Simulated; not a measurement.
An input:

Input:
```yaml
crystal:
  lattice:
    - [0.0, 2.88605, 2.88605]
    - [2.88605, 0.0, 2.88605]
    - [2.88605, 2.88605, 0.0]
  atoms:
    - { symbol: Ag, position: [0.5, 0.5, 0.5] }
    - { symbol: Br, position: [0.0, 0.0, 0.0] }
kpoints:
  mp_grid: { grid: [7, 7, 7] }
basis: { xc_grid: 2 }
hamiltonian:
  xc: pbesol
  pseudopotentials: { kind: paw }
scf:
  occupations: { method: gaussian, width: 0.05 }
relax:
  f_tol: 0.02
  max_steps: 150
  cell: {}
output: { eigenvalues: true }
```

**Question.** How many symmetry operations and irreducible k-points will the run report?

**Answer.** 48 operations, 20 of 343 k-points.

**Question.** With a cutoff of 420 eV, how many plane waves at Γ in the starting cell?

**Answer.** 941.

It took around 4 core-seconds (rough) on shared server cores.

Space group Fm-3m (rock salt). Symmetry was held in the PBEsol relaxation. The run is not spin-polarised.

Potentials: the later of the program's two PAW sets.

The program is a plane-wave DFT code.
